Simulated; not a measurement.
MgSn2O:
```xyz
4
Lattice="1.9333 1.1162 7.0885 -1.9333 1.1162 7.0885 0.0000 -2.2324 7.0885" Properties=species:S:1:pos:R:3 pbc="T T T"
Mg     0.0000     0.0000    20.5029
O      0.0000     0.0000    18.5176
Sn     0.0000     0.0000    11.1748
Sn     0.0000     0.0000     8.2838
```

Relaxed with PBEsol. Special points in fractions of this cell's reciprocal vectors: Γ (0.000, 0.000, 0.000); T (0.500, 0.500, 0.500); H2 (0.817, 0.183, 0.500); H0 (0.500, -0.183, 0.183); L (0.500, 0.000, 0.000); S0 (0.342, -0.342, 0.000); S2 (0.658, 0.000, 0.342); F (0.500, 0.000, 0.500).

List the band energies nearest the Fermi level at these points for DFT-PBEsol with PAW potentials.

In eV from the Fermi level; about four levels below and three above (degenerate sets whole), none deeper than 8.9 eV; points with the same levels are listed once.

```
k                     below           above
--  -----------------------  --------------
Γ   -5.21 -4.66 -4.66 -2.44  3.25 3.25 4.06
T   -5.11 -4.66 -4.66 -1.43  0.49 2.95 2.95
H2   -2.29 -2.07 -1.72 0.00  1.40 2.10 3.12
L   -4.69 -3.44 -2.84 -0.84  1.39 1.43 2.12
S0  -4.69 -2.29 -2.09 -1.76  0.00 1.65 1.89
F   -4.94 -2.94 -2.13 -1.22  0.73 1.45 2.06
```

Space group R3m. The start of the workflow was typed in or built on a structure type; neither database checked (COD, Materials Project) lists it. Its standing as an ambient phase is unchecked. Symmetry was held in the PBEsol relaxation; its stability against distortions is not shown here. The volume moved by 19 % from the start of the relaxation. Spin–orbit coupling is left out wherever it is not named.

Potentials: the earlier of the program's two PAW sets. The files were generated under PBE; for other functionals the program regenerates the frozen cores, and for LDA and PBEsol the local potential too.
